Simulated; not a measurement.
YMg₃: what symmetry allows forces and stress to be

```
CELL_PARAMETERS angstrom
4.97667 0.00000 0.00000
0.00000 4.97667 0.00000
0.00000 0.00000 4.67738
ATOMIC_POSITIONS crystal
Y 0.00000 0.00000 0.51454
Mg 0.00000 0.50000 0.98578
Mg 0.50000 0.00000 0.98578
Mg 0.50000 0.50000 0.51390
```

The calculation used DFT PBEsol, scalar-relativistic, plane waves, PAW.

Plane waves to 420 eV, a k mesh through Γ of 8×8×8 on the computed 4-atom cell and Gaussian smearing (0.10 eV); no spin polarisation.

This distorted cell has space group P4mm, with 8 operations.

**Question.** Without a calculation: in which directions can each atom feel a force?

**Answer.** A force must be left unchanged by every operation that keeps its atom in place, so it lies in the space that those operations leave fixed. Atoms that the group maps onto each other feel forces of one size.
| atom | site symmetry | operations at the site | equivalent to atom | allowed force (Cartesian) |
| --- | --- | --- | --- | --- |
| Y1 | 4mm | 8 | 1 | along (0.00, 0.00, 1.00) |
| Mg2 | 2mm. | 4 | 2 | along (0.00, 0.00, 1.00) |
| Mg3 | 2mm. | 4 | 2 | along (0.00, 0.00, 1.00) |
| Mg4 | 4mm | 8 | 4 | along (0.00, 0.00, 1.00) |

That leaves 3 independent force components of 12, tied by 1 condition that the forces sum to zero, so 2 remain. A relaxation in this cell that keeps the symmetry moves the atoms in these directions alone.

**Question.** And the stress tensor?

**Answer.** It must be invariant under the point group, which leaves 2 independent components: yz, xz, xy vanish; xx = yy.

**Question.** Do the computed values obey this?

**Answer.** Yes. Forces (eV/Å):
```
Y1   0.000  0.000 -0.419
Mg2  0.000  0.000  0.263
Mg3  0.000  0.000  0.263
Mg4  0.000  0.000 -0.106
```

Stress (GPa, compression positive, xx yy zz yz xz xy): -4.83 -4.83 -4.38 0.00 0.00 0.00. The program imposes the same operations on density, forces and stress, so this confirms the analysis and is no independent test of the calculation.

The PBEsol single point behind this (4 atoms in its input) took 6.6 s of wall time on one thread (processor not recorded). The program was a development build.
